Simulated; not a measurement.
Ga2O3 in space group Pna2_1 (No. 33; Pearson symbol oP40) under volume change, the unnamed program at the r²SCAN level (PAW), shape and atoms relaxed at each volume.

```csv
V (Å³/atom),E − E(relaxed) (meV/atom),P (GPa),gap on the k-mesh (eV)
9.238,60.8,23.11,3.96
9.543,25.5,14.19,3.69
9.847,___,___,___
10.152,0.0,0.00,3.16
10.456,5.4,-5.57,2.91
10.761,20.6,-10.26,2.67
11.065,___,___,___
```

Task: Complete the blanks.

Result: 
- 9.847, E − E(relaxed) (meV/atom): 6.0
- 9.847, P (GPa): 6.53
- 9.847, gap on the k-mesh (eV): 3.42
- 11.065, E − E(relaxed) (meV/atom): 43.8
- 11.065, P (GPa): -13.89
- 11.065, gap on the k-mesh (eV): 2.46

Task: What does a third-order Birch–Murnaghan fit give for V₀, B₀ and B′?

Result: V₀ = 10.15 Å³/atom, B₀ = 198 GPa, B′ = 4.6.

Task: How does the gap respond to pressure near equilibrium?

Result: dE_g/d ln V ≈ -8.4 eV, so dE_g/dP = −(dE_g/d ln V)/B₀ ≈ 42 meV/GPa (for the gap sampled on this mesh).

The starting cell was built by putting Ga and O on the sites of a known structure type; it is that of the metastable orthorhombic κ phase (often called ε). The stable phase at ambient conditions is monoclinic β-Ga2O3 (space group No. 12). Symmetry was held in the r²SCAN relaxation; whether a distortion lowers the energy is not shown. Scalar-relativistic: spin–orbit coupling is off unless named, which matters more the heavier the elements.

Potentials: the later of the program's two PAW sets.
